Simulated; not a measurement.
V2CdO6 in space group C2/m (No. 12; Pearson symbol mS18), PBEsol in a plane-wave PAW code. The conduction-band minimum lies at V2, with 2 equivalent valleys. Second derivatives d²E/dk² of the lowest band at one valley (eV·Å²), along Cartesian directions:

| direction | d²E/dk² |
|---|---|
| [100] | 1.405 |
| [010] | 1.646 |
| [001] | 3.329 |
| [110] | 0.9824 |
| [101] | 2.292 |
| [011] | 3.923 |

Problem. Find the principal effective masses, the density-of-states mass and the conductivity mass.

Solution. Off-diagonal terms follow from H_xy = H[110] − (H_xx + H_yy)/2, and m*/mₑ = 7.620 eV·Å² over each eigenvalue: 1.8, 4.8, 13. One valley's DOS mass (m₁m₂m₃)^(1/3) = 4.8, conductivity mass 3/(Σ 1/mᵢ) = 3.6 mₑ.

Problem. What effective density of states Nc follows at 300 K for parabolic valleys?

Solution. Nc = 2.509e19 × 2 × (4.8)^(3/2) ≈ 5.3e20 cm⁻³.

The workflow started from a Materials Project entry (that database holds measured and hypothetical structures alike); the Crystallography Open Database files this formula in space group No. 12, but the cells were not matched. Whether it is the stable phase at ambient conditions was not checked. The PBEsol relaxation kept the symmetry of its start; its stability against distortions is not shown here. The run is not spin-polarised. No Hubbard U is applied. Scalar-relativistic: spin–orbit coupling is off unless named, which matters more the heavier the elements.

Potentials: the later of the program's two PAW sets.

Edges and masses are those of Kohn–Sham bands, whose gap is no quasiparticle gap.
